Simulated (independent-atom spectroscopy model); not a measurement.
## Angle-resolved photoemission from 1.5 nm GaAs on SiC

Calculated: angle-resolved photoelectron peak ratio of a uniform film on a substrate, with effective attenuation lengths from TPP-2M inelastic mean free paths (nominal band gaps) corrected for elastic scattering by the single-scattering albedo, Dirac-Hartree-Slater cross sections, magic-angle geometry in the dipole approximation. Angles are from the surface normal. Film GaAs (4.89 g/cm³) on SiC (3.21 g/cm³), photon energy 1253.6 eV, peaks As 3p3/2 (film) and C 1s (substrate).

Attenuation lengths: 2.06 nm for the film peak in the film, 1.83 nm for the substrate peak in the film and 1.93 nm in the substrate.

The ratio is R = R∞·[1 − exp(−d/(L_f cos θ))]/exp(−d/(L_s cos θ)), with L_f and L_s the first two lengths and R∞ = 1.095 the ratio of the bulk signals, which holds the third.

| emission angle (°) | film/substrate ratio |
| --- | --- |
| 0 | 1.28 |
| 10 | 1.31 |
| 20 | 1.41 |
| 30 | 1.60 |
| 40 | 1.95 |
| 45 | 2.24 |
| 50 | 2.65 |
| 55 | 3.28 |
